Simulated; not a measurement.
**YGaRh3: settings compared**

The input file (plane waves):

```yaml
crystal:
  lattice:
    - [4.390036, 0.0, 0.0]
    - [0.0, 4.390036, 0.0]
    - [0.0, 0.0, 4.390036]
  atoms:
    - { symbol: "Y", position: [0.0, 0.0, 0.0] }
    - { symbol: Rh, position: [0.0, 0.5, 0.5] }
    - { symbol: Rh, position: [0.5, 0.0, 0.5] }
    - { symbol: Rh, position: [0.5, 0.5, 0.0] }
    - { symbol: Ga, position: [0.5, 0.5, 0.5] }
  symmetry: { tolerance: 0.0003 }
kpoints:
  mp_grid: { grid: [4, 4, 4], shift: [0, 0, 0] }
magnetization:
  spin_polarized: false
scf:
  occupations: { method: fermi_dirac }
hamiltonian:
  pseudopotentials: { kind: paw }
  xc: r2scan
basis:
  ecutwfc: 500
output:
  forces: true
  stress: true
  eigenvalues: true
```

The command:

```bash
dft run input.yaml --threads 1 --pin off --max-ram 2560MiB --backend cpu --events-out ev --progress --plain --runs-dir out
```

Origin of the cell: a known structure type with other elements, at an estimated volume, so it need not be a known compound.

The smearing width isn't typed, so it takes its default of 0.1 eV.

Output of this run (shortened):

```
SCF iter   1: F=—  HF=-26896.692837 eV  Δρ=1.11e-2  dr2=1.56e-1  dr2_τ=6.23e-2
SCF iter   2: F=—  HF=-26896.738006 eV  Δρ=6.07e-3  dr2=4.70e-2  dr2_τ=2.05e-3  defer=6
SCF iter   3: F=—  HF=-26896.731849 eV  Δρ=3.13e-3  dr2=8.91e-3  dr2_τ=5.49e-4  defer=6
SCF iter   4: F=—  HF=-26896.729814 eV  Δρ=9.09e-4  dr2=1.76e-3  dr2_τ=1.35e-4  defer=6
SCF iter   5: F=—  HF=-26896.729623 eV  Δρ=5.40e-4  dr2=2.81e-4  dr2_τ=1.32e-5  defer=6
SCF iter   6: F=—  HF=-26896.729664 eV  Δρ=1.15e-4  dr2=1.03e-5  dr2_τ=6.20e-7  defer=6
SCF iter   7: F=—  HF=-26896.729676 eV  Δρ=3.48e-5  dr2=1.02e-6  dr2_τ=7.55e-8  defer=6
SCF iter   8: F=-26896.729677 eV  HF=-26896.729677 eV  Δρ=1.03e-5  dr2=7.45e-8  dr2_τ=1.91e-9
SCF 1 converged in 8 iterations: F = -26896.729677 eV  dr2 = 7.45e-8
SCF converged after 8 iterations
Free energy (F): -26896.729677 eV
Harris-Foulkes:  -26896.729677 eV  (|F-HF|=1.17e-7)
Internal energy: -26896.629642 eV  (E = F + TS)
E sigma→0 (E₀):  -26896.679659 eV
Entropy (-TS):   -0.100035 eV (-20.007 meV/atom)
Fermi energy:    16.015847 eV
--- Per-component energies (eV) ---
  E_band       = -585.735739
  E_kinetic    = 2156.791310
  E_local      = -8877.840021  (includes V_loc(G=0)·N_el)
  E_nonlocal   = 1551.328628
  E_hartree    = 3518.026712
  E_xc         = -886.380293
  E_vxc        = -1233.248814  (∫ρ·V_xc dr)
  E_paw        = -15659.532170  (= ΣΔE_a)
  E_vpaw       = -1299.497634  (= ΣTr[D̂ρ^β])
  E_aug_tail   = 0.001983  (compensation charges beyond the density's cutoff)
  E_vtau       = 80.669781  (kinetic-family band-sum trace: ∫τ·v_τ [+ j·A + Jᵃ·Aᵃ] dr)
  E_ewald      = -8697.108889
  E_core_change = -1.916902  (= ΣΔE_core)
  E_smearing   = -0.100035  (= −TS)
  Σ components = -26896.729677   (vs F -26896.729677, Δ=0.00e0)
--- Forces (eV/Å), atoms counted from 1 ---
  atom   1  Y     -0.000000     0.000000     0.000000
  atom   2  Rh     0.000000     0.000000     0.000000
  atom   3  Rh     0.000000    -0.000000     0.000000
  atom   4  Rh     0.000000    -0.000000     0.000000
  atom   5  Ga     0.000000    -0.000000    -0.000000
  max |Σ_I F_I| component: 0.0 eV/Å
--- Stress (GPa, compression-positive) ---
       15.631717       0.000000       0.000000
        0.000000      15.631717       0.000000
        0.000000       0.000000      15.631717
  P = ⅓ Tr σ = 15.6317 GPa (156.317 kbar)
```

The same input was run again with these changes:

1. `scf.occupations.method` fermi_dirac → gaussian; `scf.occupations.width` default → 0.15; `scf.eigensolver.kind` default → davidson; `basis.precision` default → f64; `hamiltonian.hubbard` default → { sites: [{ species: Rh, l: d, u_eff: 3.0 }], double_counting: fll }
2. `hamiltonian.hubbard` default → { sites: [{ species: Rh, l: d, u_eff: 3.0 }], double_counting: fll }
3. `scf.occupations.method` fermi_dirac → tetrahedron_uncorrected; `scf.n_extra_bands` default → 8
4. `crystal.lattice` scaled; `scf.max_iter` default → 75

```tsv
run	end	SCF iterations	P (GPa)	max force component (eV/Å)	moment (μB)	ΔE(σ→0) (meV/atom)
base	converged	8	15.63	0.000	–	0
1	converged	10	15.15	0.000	–	–
2	converged	11	15.21	0.000	–	–
3	converged	8	15.90	0.000	–	23.48
4	converged	9	584.96	0.000	–	–
```

Energies are compared only where functional, datasets, charge and starting cell are the same.

Not properties of the system: run 4 (a lattice far too small).

Caveats of the base run: no moments, though an odd count or open d shells may carry them; the k mesh is coarse if the cell is a metal.

The base run ran for 7 s of wall time on 1 CPU thread(s) of a shared host, from the program's own first density.
